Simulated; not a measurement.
AlB2 in space group P6/mmm (No. 191; Al on 1a, B on 2d) at seven volumes, plane-wave PAW PBEsol, shape and atoms relaxed at each. One row is withheld.

| V (Å³/atom) | P (GPa) |
|---|---|
| 7.704 | 20.84 |
| 7.958 | ? |
| 8.212 | 5.95 |
| 8.466 | 0.00 |
| 8.720 | -5.11 |
| 8.974 | -9.47 |
| 9.228 | -13.28 |

Task: Fit the shown pressures and predict the withheld one.

Result: Third-order Birch–Murnaghan: P = (3/2)B₀(x^(7/2) − x^(5/2))[1 + (3/4)(B′ − 4)(x − 1)] with x = (V₀/V)^(2/3). Least squares on the six rows gives V₀ = 8.466 Å³/atom, B₀ = 183.0 GPa, B′ = 3.98. At V = 7.958, x = 1.0421 and P = 12.81 GPa. The run itself gave 12.92 GPa.

The PBEsol relaxation kept the symmetry of its start.

Potentials: the earlier of the program's two PAW sets. The files were generated under PBE; for other functionals the program regenerates the frozen cores, and for LDA and PBEsol the local potential too.
